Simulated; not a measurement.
## PaTe2 in the fluorite structure, explained

Method: PBEsol, scalar-relativistic; collinear spin; PAW, 420 eV, Γ-centred 8×8×8 mesh, 0.05 eV Gaussian smearing; PAW files: the program's generated set soft_2.

This is a trial structure made by placing the elements on a prototype's sites, so it needn't be the stable form.

The relaxed structure (symmetry read at 0.01 Å). The structure is cubic, space group Fm-3m (No. 225). The conventional cell has a = 7.266 Å, b = 7.266 Å, c = 7.266 Å, α = 90.00°, β = 90.00°, γ = 90.00°. Pa (site symmetry m-3m) is surrounded by 8 Te at 3.15 Å. Te (site symmetry -43m) is surrounded by 4 Pa at 3.15 Å. (Shells end 15 % past the nearest neighbour.)

Question: Should it be a metal or an insulator?

Answer: Formal charges Pa⁴⁺, Te²⁻ leave Pa⁴⁺ with an open 5f¹ shell. Nothing in this functional splits the part-filled shell enough, so f states lie at the Fermi level.

Question: What moment should the f shell carry?

Answer: Hund's first rule gives Pa⁴⁺ with 1 f electron 1 unpaired spin, a spin moment of 1 μB; the run has 0.85 μB on Pa (atomic spheres) and 1.94 f electrons on orthogonalised orbitals. The moment is close to the ion's, so the f band is nearly fully polarised, though its occupations are fractional. Without spin–orbit coupling the orbital moment, which opposes the spin in such a shell (free ion: L = 3 beside 2S = 1), is missing, so this isn't the moment that neutrons would see.

Question: How stiff is it, in energy terms?

Answer: B0·V0 = 61.9 GPa × 31.94 Å³ = 12.34 eV/atom sets the scale: near the minimum ΔE ≈ ½ B0 V0 x², with x = V/V0 − 1, and a pressure of 0.6 GPa squeezes the volume by about 1 %. At the ends of the curve: x = −3.9 % predicts 9.6 meV/atom and the run gives 10.3; x = +4.1 % predicts 10.2 meV/atom and the run gives 9.4. The lopsidedness is anharmonic: atoms resist being pushed together more than being pulled apart.

All results together:

| Quantity | Value |
| --- | --- |
| Volume | 31.96 Å³/atom |
| Band gap | zero (metallic) |
| Density of states at the Fermi level | about 2 states/(eV·atom) |
| Magnetic state | ferromagnetic (the only order tried) |
| Site spin moments | Pa 0.85 μB |
| Spin moment of the cell | 0.99 μB |
| f electrons (orthogonalised atomic orbitals) | Pa 1.94 |
| Formation energy from the elements (0 K, uncorrected) | -0.64 eV/atom |
| Bulk modulus (Birch–Murnaghan) | 62 GPa |
| Pressure derivative B0′ | 4.6 |

Semilocal functionals without a Hubbard U often give a metal, as here, for f-electron compounds that are insulators. Spin–orbit coupling, which matters for such heavy elements, is left out. The run wasn't fully tested for a lower electronic state. Site moments are of spin, integrated over atomic spheres. No antiparallel order was tried.

Timing: 5 of the runs behind this (inputs of 3 atoms) took 6 to 11 s of wall time each (median 6.6 s), on 4 threads (processor not recorded). The program was a development build.
